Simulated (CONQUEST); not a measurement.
CONQUEST run on BP (F-43m, 8 atoms in the cell; from Materials Project mp-1479, changed as shown): self-consistent single point.

Level of theory: CONQUEST 1.3 with PBE, numerical atomic orbitals double-zeta with polarisation (the shipped basis), PseudoDojo norm-conserving potentials made for PBE.

The change in words: volume scaled by 1.01. Reference geometry (F-43m):
```yaml
crystal:
  lattice:
    - [4.53214, 0.00000, 0.00000]
    - [0.00000, 4.53214, 0.00000]
    - [0.00000, 0.00000, 4.53214]
  atoms:
    - { symbol: B, position: [0.00000, 0.00000, 0.00000] }
    - { symbol: B, position: [0.00000, 0.50000, 0.50000] }
    - { symbol: B, position: [0.50000, 0.00000, 0.50000] }
    - { symbol: B, position: [0.50000, 0.50000, 0.00000] }
    - { symbol: P, position: [0.25000, 0.25000, 0.75000] }
    - { symbol: P, position: [0.25000, 0.75000, 0.25000] }
    - { symbol: P, position: [0.75000, 0.25000, 0.25000] }
    - { symbol: P, position: [0.75000, 0.75000, 0.75000] }
```

Reference input (self-consistent single point, DFT, PBE, numerical atomic orbitals double-zeta with polarisation (the shipped basis), PseudoDojo norm-conserving potentials made for PBE): basis = DZP; Diag.MPMeshX, Y, Z = 4 4 4; potentials = PseudoDojo norm-conserving PBE; Grid.GridCutoff = 140 Ha; DM.SolutionMethod = diagon; Diag.kT = 0.0001 Ha; Diag.GammaCentred = true; minE.SCTolerance = 1.0e-06; SC.MaxIters = 100; SC.LinearMixingFactor = 0.5; SC.KerkerPreCondition = true; SC.KerkerFactor = 0.1 1/bohr. This run's input differs from it in these lines:

```diff
@@ -30,5 +30,5 @@
 # file: input.coords
-     8.564503358      0.000000000      0.000000000
-     0.000000000      8.564503358      0.000000000
-     0.000000000      0.000000000      8.564503358
+     8.592955075      0.000000000      0.000000000
+     0.000000000      8.592955075      0.000000000
+     0.000000000      0.000000000      8.592955075
 8
```

The program printed (abridged):

```
    new_SC_potl: Starting.  Tolerance:  0.10000E-05

    PulayMixSC: Starting Pulay mixing, A_up =  0.500 A_dn =  0.500
    PulayMixSC: Spin non-polarised calculation.
    PulayMixSC: with Kerker preconditioning, q0 =  0.100
          Harris-Foulkes Energy            :       -39.638835913081650 Ha
          (TS=0 as O(N) or entropic contribution is negligible)
          DFT Total Energy                 :       -39.469654334472850 Ha
          Total number of electrons        :        31.999999999998824
    PulayMixSC: Pulay iteration     1 residual:              0.69807E-02
   [... lines left out ...]
          (TS=0 as O(N) or entropic contribution is negligible)
          DFT Total Energy                 :       -39.549027179287592 Ha
          Total number of electrons        :        32.000028813783594
    PulayMixSC: Pulay iteration     6 residual:              0.28910E-05
          Harris-Foulkes Energy            :       -39.549027185282824 Ha
          (TS=0 as O(N) or entropic contribution is negligible)
          DFT Total Energy                 :       -39.549027185279549 Ha
          Total number of electrons        :        32.000028814039474
    PulayMixSC: Pulay iteration     7 residual:              0.81715E-07
    PulayMixSC: Reached SCF tolerance of  0.81715E-07 after      7 iterations
      | Number of electrons      =        32.000029
      |* band energy as 2Tr[K.H] =       -14.459874757789636 Ha
      |  screened ion-ion energy =       -26.017636315003351 Ha
      |  Ha correction           =        -0.736023536390228 Ha
      |  XC correction           =         1.664508642059515 Ha
      |* Harris-Foulkes energy   =       -39.549027185282824 Ha
      |* DFT total energy        =       -39.549027185279549 Ha
      |  estimated accuracy      =        -0.000000000003276 Ha

    force: Forces on atoms (Ha/a0)
    force:  Atom   X              Y              Z
    force:     1   0.0000000000   0.0000000000   0.0000000000
   [... zero for the other atoms too ...]

    force: Maximum force :        0.00000000(Ha/a0) on atom         6 in z direction
    force: Force Residual:        0.00000000 Ha/a0
    force: Total stress:         -2.48952764    -2.48952764    -2.48952764 GPa
    force: Average pressure:      2.48952764 GPa

    force: Finished force
    get_E_and_F: Change in energy during last step of electronic optimisation: -0.23162E-08
```

The run converged in 7 iterations. CONQUEST prints the stress tensor with tension positive. Against the reference run the free energy falls by 2.4 meV/atom, the pressure goes from 4.18 to 2.49 GPa and the gap on the mesh goes from 1.262 to 1.273 eV.

The program uses no crystal symmetry, so grid and mesh can part values that symmetry would make equal. The atom-centred basis is finite, which shifts total energies, pressures and gaps against plane waves. The structure comes from a collection of computed structures, made at another level of theory; the collection holds predicted forms beside known ones.

Cost on one core: about 50 core-seconds (a rough figure).
